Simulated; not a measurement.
Input:

Input:
```yaml
crystal:
  lattice:
    - [2.1421850277, -5.3657280674, 0.0]
    - [2.1421850277, 5.3657280674, 0.0]
    - [0.0, 0.0, 3.9548366971]
  atoms:
    - { symbol: Y, position: [0.1385053664, 0.8614946336, 0.75] }
    - { symbol: Y, position: [0.8614946336, 0.1385053664, 0.25] }
    - { symbol: Ge, position: [0.4152834933, 0.5847165067, 0.75] }
    - { symbol: Ge, position: [0.5847165067, 0.4152834933, 0.25] }
kpoints:
  mp_grid: { grid: [10, 10, 10] }
  band_path:
    path:
      - [[0.0, 0.0, 0.0], [-0.5, 0.5, 0.0], [-0.2898470936, 0.7101529064, 0.0]]  # Γ-Y-C_0
      - [[0.2898470936, 0.2898470936, 0.0], [0.0, 0.0, 0.0], [0.0, 0.0, 0.5], [0.2898470936, 0.2898470936, 0.5]]  # Σ_0-Γ-Z-A_0
      - [[-0.2898470936, 0.7101529064, 0.5], [-0.5, 0.5, 0.5], [-0.5, 0.5, 0.0]]  # E_0-T-Y
      - [[0.0, 0.0, 0.0], [0.0, 0.5, 0.0], [0.0, 0.5, 0.5], [0.0, 0.0, 0.5], [-0.5, 0.5, 0.5]]  # Γ-S-R-Z-T
    npoints: 10
hamiltonian:
  xc: r2scan
  pseudopotentials: { kind: paw }
scf:
  n_extra_bands: 8
  convergence: { dr2_threshold: 0.0000000001 }
  occupations: { method: gaussian, width: 0.05 }
checkpoint: { write: metal.run }
output:
  forces: true
  stress: true
  eigenvalues: true
  cutoff_correction: 700 eV
  dos:
    e_range: [-15.0, 12.0]
    de: 0.05
    nscf_kmesh: { grid: [16, 16, 16] }
    projected: { site_lists: { cell: [Ge, Y] } }
```

Output (shortened):

```
Pseudopotential: Y, paw, valence charge 11
Pseudopotential: Ge, paw, valence charge 14
Functional definition: r2SCAN
Crystal: 4 atoms, lattice volume = 90.917 Å³
Basis set: ecut = 500 eV, 2311 PW (Γ), exchange–correlation on 180×180×120 points (64 copies of the dense FFT grid, shifted against one another)
Bands: 33, of which v1, the nominal top of the filled ones, is band 25 counted from 1 (24 counted from 0)
Symmetry: 8 space group operations
Space group: Cmcm (ITA 63), of the structure as read, at distance tolerance 4.5e-5 Å
k-points: 186 of 1000
SCF iter   1: F=—  HF=-16329.139050 eV  |F-HF|=—  |Δ(HF+E_count)|=         —  Δρ=6.89e-3  dr2=6.33e-2  dr2_τ=1.21e-2  ethr=1.77e-3  ⟨swp⟩=5.9  Hψ=24005  notcnv=0  defer=30
preconditioner: auto → Kerker (q_TF=auto, 2.470 Å⁻¹)
SCF iter   2: F=—  HF=-16329.219513 eV  |F-HF|=—  |Δ(HF+E_count)|=   8.05e-2  Δρ=4.02e-3  dr2=2.71e-2  dr2_τ=2.38e-4  ethr=1.27e-4  ⟨swp⟩=2.0  Hψ=12947  notcnv=0  defer=445
SCF iter   3: F=—  HF=-16329.216029 eV  |F-HF|=—  |Δ(HF+E_count)|=   3.48e-3  Δρ=1.86e-3  dr2=5.81e-3  dr2_τ=1.53e-4  ethr=5.41e-5  ⟨swp⟩=2.0  Hψ=7541  notcnv=0  defer=445
SCF iter   4: F=—  HF=-16329.215459 eV  |F-HF|=—  |Δ(HF+E_count)|=   5.70e-4  Δρ=4.27e-4  dr2=1.08e-4  dr2_τ=9.23e-6  ethr=1.16e-5  ⟨swp⟩=2.4  Hψ=9303  notcnv=0  defer=445
SCF iter   5: F=—  HF=-16329.215544 eV  |F-HF|=—  |Δ(HF+E_count)|=   8.46e-5  Δρ=1.20e-4  dr2=1.76e-5  dr2_τ=1.87e-7  ethr=2.17e-7  ⟨swp⟩=2.0  Hψ=8136  notcnv=0  defer=445
SCF iter   6: F=—  HF=-16329.215557 eV  |F-HF|=—  |Δ(HF+E_count)|=   1.34e-5  Δρ=2.71e-5  dr2=1.26e-6  dr2_τ=2.57e-8  ethr=3.51e-8  ⟨swp⟩=2.0  Hψ=8132  notcnv=0  defer=445
SCF iter   7: F=—  HF=-16329.215557 eV  |F-HF|=—  |Δ(HF+E_count)|=   6.47e-8  Δρ=9.16e-6  dr2=1.56e-7  dr2_τ=3.53e-9  ethr=2.53e-9  ⟨swp⟩=2.0  Hψ=6894  notcnv=0  defer=445
SCF iter   8: F=—  HF=-16329.215557 eV  |F-HF|=—  |Δ(HF+E_count)|=   6.13e-8  Δρ=1.87e-6  dr2=3.72e-9  dr2_τ=8.43e-11  ethr=3.11e-10  ⟨swp⟩=2.0  Hψ=7077  notcnv=0  defer=445
SCF iter  10: F=-16329.215557 eV  HF=-16329.215557 eV  |F-HF|=1.27e-11  |Δ(HF+E_count)|=  1.53e-10  Δρ=1.10e-7  dr2=1.55e-11  dr2_τ=3.33e-13  ethr=1.00e-12  ⟨swp⟩=9.4  Hψ=22291  notcnv=0
SCF 1 converged in 10 iterations: F = -16329.215557 eV  dr2 = 1.55e-11
NSCF: frozen V_eff on 114 k-points
NSCF: frozen V_eff on 657 k-points
SCF converged after 10 iterations
Free energy (F): -16329.215557 eV
Harris-Foulkes:  -16329.215557 eV  (|F-HF|=1.27e-11)
Internal energy: -16329.212483 eV  (E = F + TS)
E sigma→0 (E₀):  -16329.214020 eV
Entropy (-TS):   -0.003074 eV (-0.769 meV/atom)
Estimated correction to a cutoff of 700 eV: -0.005767 eV
Fermi energy:    11.575362 eV
--- Per-component energies (eV) ---
  E_band       = -436.084209
  E_kinetic    = 835.556669
  E_local      = -5835.487465  (includes V_loc(G=0)·N_el)
  E_nonlocal   = 937.752722
  E_hartree    = 2463.625748
  E_xc         = -477.367877
  E_vxc        = -584.082072  (∫ρ·V_xc dr)
  E_paw        = -9750.669985  (= ΣΔE_a)
  E_vpaw       = -748.963400  (= ΣTr[D̂ρ^β])
  E_aug_tail   = 0.000039  (compensation charges beyond the density's cutoff)
  E_vtau       = 31.887723  (kinetic-family band-sum trace: ∫τ·v_τ [+ j·A + Jᵃ·Aᵃ] dr)
  E_ewald      = -4500.142895
  E_core_change = -2.479438  (= ΣΔE_core)
  E_smearing   = -0.003074  (= −TS)
  E_closure    =  0.000000  (closes the sum)
  Σ components = -16329.215557   (vs F -16329.215557, Δ=0.00e0)
  [band-id]    e_kinetic+e_local+e_nonlocal+2·e_hartree+e_vxc+e_vpaw+e_augmentation_tail+e_vtau = -436.084288   (vs E_band -436.084209, Δ=-7.96e-5)
--- Forces (eV/Å), atoms counted from 1 ---
  atom   1  Y      0.00000000    -0.00022580     0.00000000
  atom   2  Y      0.00000000     0.00022580     0.00000000
  atom   3  Ge     0.00000000     0.00003901     0.00000000
  atom   4  Ge     0.00000000    -0.00003901     0.00000000
  max |Σ_I F_I| component: 5.55e-17 eV/Å
--- Stress (GPa, compression-positive) ---
        0.005130       0.000000       0.000000
        0.000000      -0.002000       0.000000
        0.000000       0.000000       0.004080
  P = ⅓ Tr σ = 0.0024 GPa (0.024 kbar)
--- Band table (eV; the first three rows and the last of 186) ---
  k-point 0: bands = ["-32.5473", "-32.4968", "-13.4266", "-13.3822", "-13.3199", "-13.3096", "-13.2976", "-13.2928", "-13.2723", "-13.2694", "-13.2414", "-13.2314", "-12.0924", "-11.8992", "-11.8964", "-11.8633", "-11.7550", "-11.7382", "0.1490", "4.1152", …
  k-point 1: bands = ["-32.5454", "-32.4974", "-13.4238", "-13.3794", "-13.3259", "-13.3108", "-13.2998", "-13.2966", "-13.2723", "-13.2657", "-13.2429", "-13.2325", "-12.0832", "-11.9057", "-11.8932", "-11.8586", "-11.7623", "-11.7560", "0.2553", "4.1328", …
  k-point 2: bands = ["-32.5400", "-32.4991", "-13.4158", "-13.3715", "-13.3380", "-13.3159", "-13.3080", "-13.3057", "-13.2705", "-13.2592", "-13.2461", "-13.2357", "-12.0568", "-11.9287", "-11.8771", "-11.8468", "-11.8031", "-11.7837", "0.5682", "4.1167", …
  k-point 185: bands = ["-32.5148", "-32.5148", "-13.3645", "-13.3645", "-13.3450", "-13.3450", "-13.3392", "-13.3392", "-13.2601", "-13.2601", "-13.2485", "-13.2485", "-12.1119", "-12.1119", "-11.8299", "-11.8299", "-11.7524", "-11.7524", "2.7817", "2.7817", …
```

Cost: very roughly 5 core-minutes on shared cores.

The workflow started from a Materials Project entry (that database holds measured and hypothetical structures alike); the Crystallography Open Database copy checked does not list it. Its standing as an ambient phase is unchecked. The r²SCAN relaxation kept the symmetry of its start; whether a distortion lowers the energy is not shown. No spin polarisation was allowed. Spin–orbit coupling is left out wherever it is not named.

Potentials: the later of the program's two PAW sets.

The program is a plane-wave DFT code.
